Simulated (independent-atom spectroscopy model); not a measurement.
Simulated: angle-resolved photoelectron peak ratio of a uniform film on a substrate, with effective attenuation lengths from TPP-2M inelastic mean free paths (nominal band gaps) corrected for elastic scattering by the single-scattering albedo, Dirac-Hartree-Slater cross sections, magic-angle geometry in the dipole approximation. Angles are from the surface normal. Film SnO₂ (6.43 g/cm³) on SrTiO₃ (5.12 g/cm³), photon energy 1486.7 eV, peaks Sn 3d5/2 (film) and Ti 2p3/2 (substrate).

Attenuation lengths: 1.52 nm for the film peak in the film, 1.56 nm for the substrate peak in the film and 1.69 nm in the substrate.

Q: The model is R = R∞·[1 − exp(−d/(L_f cos θ))]/exp(−d/(L_s cos θ)), with L_f and L_s the lengths of the film and substrate peaks in the film, and R∞ = 3.920 the ratio of the two bulk signals. How thick is the film?

| emission angle (°) | film/substrate ratio |
| --- | --- |
| 0 | 2.47 |
| 10 | 2.52 |
| 20 | 2.67 |
| 30 | 2.96 |
| 40 | 3.48 |
| 45 | 3.88 |
| 50 | 4.43 |
| 55 | 5.22 |

A: d = 0.75 nm. At normal emission 1 − exp(−d/L_f) = 0.389 and exp(−d/L_s) = 0.618, which gives R ≈ 2.47.
